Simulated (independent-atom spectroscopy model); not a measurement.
# PrClO: electron backscattering and penetration

Material: PrClO, density 5.717 g/cm³ (from a cell in the Crystallography Open Database). Simulated by single-scattering Monte Carlo in a thick homogeneous target (6000 tracks per energy, so values carry statistical noise): Dirac partial-wave elastic cross sections of free atoms and continuous slowing down by the Joy-Luo formula, without straggling or secondary electrons. Tracks are followed down to 3 % of the beam energy or 100 eV, whichever is larger.

Input settings:

```yaml
task: "sem"
elements: ["Pr", "Cl", "O"]
counts: [1, 1, 1]
density: 5.717   # g/cm^3
beam_energy: [5, 10, 20]   # keV
tilt: 30   # deg
```

Beam tilt 30° from the normal.

| beam (keV) | backscatter coefficient | mean exit energy / beam energy | depth holding 99 % of tracks (nm) | median deposition depth (nm) | radius holding 90 % of exits (nm) |
| --- | --- | --- | --- | --- | --- |
| 5 | 0.39 | 0.73 | 180 | 50 | 93 |
| 10 | 0.40 | 0.74 | 530 | 150 | 290 |
| 20 | 0.40 | 0.74 | 1600 | 470 | 860 |

Run: 1.4 s of CPU time on 1 thread of Intel(R) Xeon(R) Processor @ 2.60GHz (shared host), peak memory 0.87 GiB.
